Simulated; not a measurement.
Values for one crystal, relaxed and computed with DFT-PBEsol with PAW potentials; other levels are named.

```yaml
volume_per_atom: 11.33 Å³
band_gap: 1.89 eV (indirect)
Electron effective mass, band 3 of 3 at the edge: 0.36 along [100], 0.36 along [110], 0.48 along [111] (mₑ)
mechanical_stability: stable (all eigenvalues of C positive)
HSE06 gap on the PBEsol cell: 3.42 eV
Pressure derivative B′: 4.3
Formation energy from the elements (no fitted shifts): -3.14 eV/atom
```

Task: Which of these materials gives this?
(A) CaTiO3, cubic perovskite
(B) CsPbBr3, cubic perovskite
(C) SnO, R3m (Sn on 3a, O on 3a)
(D) SrMoO4, I4_1/a (Sr on 4a, Mo on 4b, O on 16f)

Result: A, CaTiO3, cubic perovskite

Space group Pm-3m (cubic perovskite). The workflow started from an entry of the Crystallography Open Database (COD), which files this formula under 5 space groups. Whether it is the stable phase at ambient conditions was not checked. Symmetry was held in the PBEsol relaxation; its stability against distortions is not shown here. No spin polarisation was allowed. The references are the lowest solids computed at this level, not always the standard phases (solids in place of the gases).

Potentials: the later of the program's two PAW sets.
